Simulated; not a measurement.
Free-standing sheets of BaS, square layer (two atomic planes thick, stacked as in rock salt) and AgI, flat honeycomb layer are relaxed with PBE in a plane-wave PAW code. Aligned at the vacuum level, what band offsets and what type of junction result?

BaS: VBM -4.10, CBM -1.76 eV; AgI: VBM -5.54, CBM -3.84 eV. Valence offset 1.44 eV (BaS higher), conduction offset 2.08 eV (AgI lower): type II (staggered).

Natural alignment of Kohn–Sham levels: no interface dipole, strain or quasiparticle shift.

All cells were relaxed under the symmetry of their starts (and spin orders); stability against distortions was not tested throughout. Rows with no word on spin ran without spin polarisation. Scalar-relativistic: spin–orbit coupling is off unless named, which matters more the heavier the elements. Constructed layers (a layer type filled with these elements): BaS, square layer; AgI, flat honeycomb layer.

Potentials: the later of the program's two PAW sets.

Edges and masses are those of Kohn–Sham bands, whose gap is no quasiparticle gap.
